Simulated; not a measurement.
With DFT-r²SCAN with PAW potentials, BAsO$_{4}$ in the tetragonal phase (I-4; B on 2d, As on 2a, O on 8g) relaxes to a = 4.484 Å, c = 6.811 Å. B has 4 nearest neighbours from 1.47 Å (tetrahedral); As has 4 nearest neighbours from 1.68 Å (tetrahedral).

The Kohn–Sham gap is 5.53 eV (indirect). The valence maximum lies at N and the conduction minimum at Γ.

The workflow started from a Materials Project entry (that database holds measured and hypothetical structures alike); the Crystallography Open Database files this formula in space group No. 82, but the cells were not matched. Its standing as an ambient phase is unchecked. The cell was relaxed with r²SCAN under the symmetry of its start; its stability against distortions is not shown here. Spin–orbit coupling is left out wherever it is not named.

Potentials: the earlier of the program's two PAW sets. The files were generated under PBE; for other functionals the program regenerates the frozen cores, and for LDA and PBEsol the local potential too.
